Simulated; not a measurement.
Consider the following.

CdS:
```
CdS
1.0
    4.16962     0.00000     0.00000
   -2.08481     3.61100     0.00000
    0.00000     0.00000     6.77625
Cd S
2 2
Direct
  0.66667   0.33333   0.00098
  0.33333   0.66667   0.50098
  0.66667   0.33333   0.62422
  0.33333   0.66667   0.12422
```

This is the HSE06-relaxed structure.

Task: All from HSE06 (plane waves, PAW), unless another level is named. Give the band gap.

Result: 2.18 eV (direct).

Task: Predict the valence-band maximum.

Result: at Γ.

Space group P6_3mc (wurtzite). The HSE06 relaxation kept the symmetry of its start. The hybrid was solved on a coarse mesh, the path and, where they were found, the r²SCAN edge points; its band edges are the extreme levels among these. Spin–orbit coupling is left out wherever it is not named.

Potentials: the later of the program's two PAW sets.
